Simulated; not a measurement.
Input:

Input:
```yaml
crystal:
  lattice:
    - [2.8816572174, 0.0, 0.0]
    - [-1.4408286087, 2.4955883552, 0.0]
    - [0.0, 0.0, 9.616362171]
  atoms:
    - { symbol: Ag, position: [0.0, 0.0, 0.0] }
    - { symbol: Ag, position: [0.0, 0.0, 0.5] }
    - { symbol: Ag, position: [0.3333333333, 0.6666666667, 0.25] }
    - { symbol: Ag, position: [0.6666666667, 0.3333333333, 0.75] }
kpoints:
  mp_grid: { grid: [16, 16, 5] }
hamiltonian:
  xc: r2scan
  pseudopotentials: { kind: paw }
scf:
  occupations: { method: gaussian, width: 0.1 }
relax:
  f_tol: 0.01
  max_steps: 60
  cell: { stress_tol: 0.015 }
output: { eigenvalues: true }
```

Output (shortened):

```
Pseudopotential: Ag, paw, valence charge 19
Functional definition: r2SCAN
Crystal: 4 atoms, lattice volume = 69.155 Å³
Basis set: ecut = 500 eV, 1763 PW (Γ), exchange–correlation on 96×96×288 points (64 copies of the dense FFT grid, shifted against one another)
Bands: 46, of which v1, the nominal top of the filled ones, is band 38 counted from 1 (37 counted from 0)
Symmetry: 24 space group operations
Space group: P63/mmc (ITA 194), of the structure as read, at distance tolerance 4.1e-5 Å
k-points: 90 of 1280
SCF 1 converged in 8 iterations: F = -30415.765903 eV  dr2 = 1.97e-8
relax step   1: F+E_penalty+E_count = -30415.76590258 eV  Δ(F+E_penalty+E_count) = +0.000e0 eV  max|allowed force component| = 4.626e-18 eV/Å  Δτ_max = 0.0000 Å  P = +0.207 GPa  Ω = 69.155 Å³  (8 SCF iters, dr2 threshold 1.00e-7 eV, accepted)
Crystal: 4 atoms, lattice volume = 69.333 Å³
SCF 2 converged in 5 iterations: F = -30415.772794 eV  dr2 = 1.73e-7
relax step   2: F+E_penalty+E_count = -30415.77279365 eV  Δ(F+E_penalty+E_count) = -6.891e-3 eV  max|allowed force component| = 2.313e-17 eV/Å  Δτ_max = 0.0000 Å  P = -0.090 GPa  Ω = 69.333 Å³  energy of the carried Pulay correction = -1.083e-4 eV  (5 SCF …
Crystal: 4 atoms, lattice volume = 69.118 Å³
Basis set: ecut = 500 eV, 1751 PW (Γ), exchange–correlation on 96×96×288 points (64 copies of the dense FFT grid, shifted against one another)
SCF 3 converged in 5 iterations: F = -30415.773077 eV  dr2 = 6.34e-8
relax step   3: F+E_penalty+E_count = -30415.77307699 eV  Δ(F+E_penalty+E_count) = -2.833e-4 eV  max|allowed force component| = 5.204e-18 eV/Å  Δτ_max = 0.0000 Å  P = +0.228 GPa  Ω = 69.118 Å³  energy of the carried Pulay correction = +1.976e-5 eV  (5 SCF …
Crystal: 4 atoms, lattice volume = 69.294 Å³
Basis set: ecut = 500 eV, 1775 PW (Γ), exchange–correlation on 96×96×288 points (64 copies of the dense FFT grid, shifted against one another)
SCF 4 converged in 5 iterations: F = -30415.773080 eV  dr2 = 5.28e-8
relax step   4: F+E_penalty+E_count = -30415.77308034 eV  Δ(F+E_penalty+E_count) = -3.352e-6 eV  max|allowed force component| = 8.674e-18 eV/Å  Δτ_max = 0.0000 Å  P = -0.033 GPa  Ω = 69.294 Å³  energy of the carried Pulay correction = -8.546e-5 eV  (5 SCF …
Crystal: 4 atoms, lattice volume = 69.272 Å³
SCF 5 converged in 4 iterations: F = -30415.773098 eV  dr2 = 3.72e-9
relax step   5: F+E_penalty+E_count = -30415.77309753 eV  Δ(F+E_penalty+E_count) = -1.719e-5 eV  max|allowed force component| = 6.939e-18 eV/Å  Δτ_max = 0.0000 Å  P = -0.001 GPa  Ω = 69.272 Å³  energy of the carried Pulay correction = -7.207e-5 eV  (4 SCF …
Crystal: 4 atoms, lattice volume = 69.272 Å³
SCF 6 converged in 6 iterations: F = -30415.773248 eV  dr2 = 2.71e-12
relax step   6: F+E_penalty+E_count = -30415.77324768 eV  Δ(F+E_penalty+E_count) = -1.502e-4 eV  max|allowed force component| = 7.228e-18 eV/Å  Δτ_max = 0.0000 Å  P = +0.001 GPa  Ω = 69.272 Å³  stress off target by 1.18e-2 GPa  SCF on the basis re-selected at …
SCF converged after 6 iterations
Stability not checked: this state was not tested for a lower state beside it, because too few of the mixer's solves of this state at the end of the SCF gave a …
Free energy (F): -30415.773248 eV
Harris-Foulkes:  -30415.773248 eV  (|F-HF|=7.28e-12)
Internal energy: -30415.766578 eV  (E = F + TS)
E sigma→0 (E₀):  -30415.769913 eV
Entropy (-TS):   -0.006670 eV (-1.667 meV/atom)
Fermi energy:    16.964954 eV
--- Per-component energies (eV) ---
  E_band       = -1040.078358
  E_kinetic    = 2112.331176
  E_local      = -8891.044022  (includes V_loc(G=0)·N_el)
  E_nonlocal   = 325.110844
  E_hartree    = 4049.375944
  E_xc         = -713.778653
  E_vxc        = -1051.597824  (∫ρ·V_xc dr)
  E_paw        = -15689.596764  (= ΣΔE_a)
  E_vpaw       = -1709.344972  (= ΣTr[D̂ρ^β])
  E_aug_tail   = 0.000246  (compensation charges beyond the density's cutoff)
  E_vtau       = 75.714281  (kinetic-family band-sum trace: ∫τ·v_τ [+ j·A + Jᵃ·Aᵃ] dr)
  E_ewald      = -11606.128105
  E_core_change = -2.037243  (= ΣΔE_core)
  E_smearing   = -0.006670  (= −TS)
  E_closure    = 0.000000  (closes the sum)
  Σ components = -30415.773248   (vs F -30415.773248, Δ=0.00e0)
--- Forces (eV/Å), atoms counted from 1 ---
  atom   1  Ag     0.00000000     0.00000000     0.00000000
  atom   2  Ag     0.00000000     0.00000000     0.00000000
  atom   3  Ag     0.00000000     0.00000000     0.00000000
  atom   4  Ag     0.00000000     0.00000000     0.00000000
  max |Σ_I F_I| component: 2.31e-18 eV/Å
--- Stress (GPa, compression-positive) ---
        0.007260       0.000000       0.000000
        0.000000       0.007260       0.000000
        0.000000       0.000000      -0.011790
  P = ⅓ Tr σ = 0.0009 GPa (0.009 kbar)
--- Band table (eV; the first three rows and the last of 90) ---
  k-point 0: bands = ["-77.6259", "-77.6198", "-77.6143", "-77.6081", "-40.3206", "-40.2426", "-40.2378", "-40.1814", "-40.1814", "-40.1715", "-40.1715", "-40.1657", "-40.1657", "-40.1590", "-40.1558", "-40.1558", "9.1783", "10.3719", "10.5011", "10.5035", …
  k-point 1: bands = ["-77.6255", "-77.6208", "-77.6132", "-77.6085", "-40.3167", "-40.2652", "-40.2151", "-40.1808", "-40.1808", "-40.1734", "-40.1734", "-40.1638", "-40.1638", "-40.1630", "-40.1564", "-40.1564", "9.2592", "10.2437", "10.3906", "10.5577", …
  k-point 2: bands = ["-77.6244", "-77.6227", "-77.6113", "-77.6096", "-40.3053", "-40.2876", "-40.1925", "-40.1791", "-40.1791", "-40.1765", "-40.1765", "-40.1746", "-40.1608", "-40.1608", "-40.1581", "-40.1581", "9.4939", "9.8513", "10.4420", "10.5102", …
  k-point 89: bands = ["-77.6076", "-77.6076", "-77.6021", "-77.6020", "-40.2836", "-40.2818", "-40.2785", "-40.2696", "-40.2564", "-40.2550", "-40.2423", "-40.2396", "-40.2107", "-40.2032", "-40.1992", "-40.1972", "10.9046", "10.9139", "11.1749", "11.2412", …
--- Relaxed structure (5 steps of the walk, 5 accepted, 1 SCFs on fresh bases) ---
  F+E_penalty+E_count = -30415.77324768 eV   max|allowed force component| = 7.228e-18 eV/Å   (the final SCF, on the basis selected at the relaxed cell)
  cell:  # Å, volume = 69.2715 Å³
    - [2.907470635933777, 0.0, 0.0]
    - [-1.4537353179668886, 2.5179434314759477, -3.265006919449233e-19]
    - [0.0, -1.2581197120270287e-18, 9.462227546767709]
  atoms:
    - { symbol: Ag, position: [0.0, 0.0, 0.0] }
    - { symbol: Ag, position: [0.0, 0.0, 0.5] }
    - { symbol: Ag, position: [0.3333333333333333, 0.6666666666666667, 0.25] }
    - { symbol: Ag, position: [0.6666666666666666, 0.3333333333333333, 0.75] }
```

Cost: roughly 2.0 core-minutes on shared cores.

Space group P6_3/mmc (dhcp (α-La type)). The first step of the workflow began from a Materials Project structure, measured or hypothetical; the Crystallography Open Database files this formula in space group No. 194, but the cells were not matched. It is not the phase usual at ambient conditions (space group No. 225). Symmetry was held in the r²SCAN relaxation; whether a distortion lowers the energy is not shown. No spin polarisation was allowed. Scalar-relativistic: spin–orbit coupling is off unless named, which matters more the heavier the elements.

Potentials: the later of the program's two PAW sets.

The program is a plane-wave DFT code.
